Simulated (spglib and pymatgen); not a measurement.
```cif
data_Mo4S8
_chemical_formula_sum 'Mo4 S8'
_space_group_name_H-M_alt 'P-3m1'
_space_group_IT_number 164
_space_group_name_Hall '-P 3 2"'
_cell_length_a 3.18372
_cell_length_b 3.18372
_cell_length_c 34.47924
_cell_angle_alpha 90.000
_cell_angle_beta 90.000
_cell_angle_gamma 120.000
loop_
_atom_site_label
_atom_site_type_symbol
_atom_site_symmetry_multiplicity
_atom_site_Wyckoff_symbol
_atom_site_fract_x
_atom_site_fract_y
_atom_site_fract_z
_atom_site_occupancy
Mo1 Mo 2 d 0.33333 0.66667 0.09356 1
Mo2 Mo 2 d 0.66667 0.33333 0.27910 1
S1 S 2 d 0.66667 0.33333 0.04855 1
S2 S 2 d 0.33333 0.66667 0.32409 1
S3 S 2 d 0.33333 0.66667 0.23409 1
S4 S 2 d 0.66667 0.33333 0.13857 1
```

**Question.** List the strongest reflections for Cu Kα radiation (λ = 1.54184 Å).

**Answer.** Simulated powder pattern, Cu Kα, λ = 1.54184 Å (kinematic, ideal powder, no thermal factors, no anomalous dispersion; the 30 strongest lines at most, above 1 %, up to 2θ = 90°):

```json
[
 {"2θ (°)": "2.56", "d (Å)": "34.479", "I/Imax (%)": "100", "hkl": "(0001)"},
 {"2θ (°)": "5.13", "d (Å)": "17.240", "I/Imax (%)": "16", "hkl": "(0002)"},
 {"2θ (°)": "7.69", "d (Å)": "11.493", "I/Imax (%)": "2.1", "hkl": "(0003)"},
 {"2θ (°)": "12.84", "d (Å)": "6.896", "I/Imax (%)": "11", "hkl": "(0005)"},
 {"2θ (°)": "15.42", "d (Å)": "5.747", "I/Imax (%)": "3.0", "hkl": "(0006)"},
 {"2θ (°)": "32.47", "d (Å)": "2.757", "I/Imax (%)": "2.5", "hkl": "(1 0 -1 0)"},
 {"2θ (°)": "33.42", "d (Å)": "2.681", "I/Imax (%)": "1.4", "hkl": "(1 0 -1 3)+(0 1 -1 3)"},
 {"2θ (°)": "35.05", "d (Å)": "2.560", "I/Imax (%)": "1.5", "hkl": "(1 0 -1 5)+(0 1 -1 5)"},
 {"2θ (°)": "38.77", "d (Å)": "2.323", "I/Imax (%)": "6.6", "hkl": "(0 1 -1 8)+(1 0 -1 8)"},
 {"2θ (°)": "40.30", "d (Å)": "2.238", "I/Imax (%)": "1.0", "hkl": "(1 0 -1 9)+(0 1 -1 9)"},
 {"2θ (°)": "47.57", "d (Å)": "1.911", "I/Imax (%)": "3.1", "hkl": "(0 1 -1 13)+(1 0 -1 13)"},
 {"2θ (°)": "49.63", "d (Å)": "1.837", "I/Imax (%)": "1.8", "hkl": "(1 0 -1 14)+(0 1 -1 14)"},
 {"2θ (°)": "57.93", "d (Å)": "1.592", "I/Imax (%)": "1.7", "hkl": "(1 1 -2 0)"},
 {"2θ (°)": "59.61", "d (Å)": "1.551", "I/Imax (%)": "1.1", "hkl": "(1 1 -2 5)"}
]
```

Coordinates from mp-1027525 of the Materials Project (computed, not measured). By spglib and pymatgen, symprec 0.01 Å.
